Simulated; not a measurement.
Task: CoSi in space group P2_13 (No. 198; Co on 4a, Si on 4a) is relaxed with DFT-PBE with PAW potentials. What lattice parameters of the conventional cell result?

Result: a = 4.431 Å.

Task: Give the free coordinates with the occupied sites.

Result: In one choice of origin and axes:

| atom | site | symmetry | x | y | z |
|---|---|---|---|---|---|
| Co | 4a | .3. | 0.1453 | 0.1453 | 0.1453 |
| Si | 4a | .3. | 0.8432 | 0.8432 | 0.8432 |

Task: Is it a metal or does it have a gap at this level?

Result: No gap at this level.

The PBE relaxation kept the symmetry of its start. The run is not spin-polarised.

Potentials: the earlier of the program's two PAW sets.
